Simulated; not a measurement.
Simulated powder pattern, Fe Kα, λ = 1.93735 Å (kinematic, ideal powder, no thermal factors, no anomalous dispersion; the 30 strongest lines at most, above 1 %, up to 2θ = 90°):

```json
[
 {"2θ (°)": "27.86", "d (Å)": "4.023", "I/Imax (%)": "71"},
 {"2θ (°)": "39.82", "d (Å)": "2.845", "I/Imax (%)": "100"},
 {"2θ (°)": "49.29", "d (Å)": "2.323", "I/Imax (%)": "7.8"},
 {"2θ (°)": "57.57", "d (Å)": "2.012", "I/Imax (%)": "31"},
 {"2θ (°)": "65.15", "d (Å)": "1.799", "I/Imax (%)": "31"},
 {"2θ (°)": "72.28", "d (Å)": "1.642", "I/Imax (%)": "39"},
 {"2θ (°)": "85.84", "d (Å)": "1.422", "I/Imax (%)": "20"}
]
```

The pattern belongs to a structure relaxed with plane-wave PAW PBE.

**Question.** Pick the material that matches.
(A) TaAs, I4_1md (Ta on 4a, As on 4a)
(B) HfSiO4, I4_1/amd (Hf on 4a, Si on 4b, O on 16h)
(C) ZrO2, P2_1/c (Zr on 4e, O on 4e, O on 4e)
(D) KTaO3, cubic perovskite

**Answer.** D, KTaO3, cubic perovskite

**Question.** Give the lattice parameters.

**Answer.** a = 4.023 Å.

Space group Pm-3m (cubic perovskite). Symmetry was held in the PBE relaxation. No spin polarisation was allowed. Scalar-relativistic: spin–orbit coupling is off unless named, which matters more the heavier the elements.

Potentials: the earlier of the program's two PAW sets.
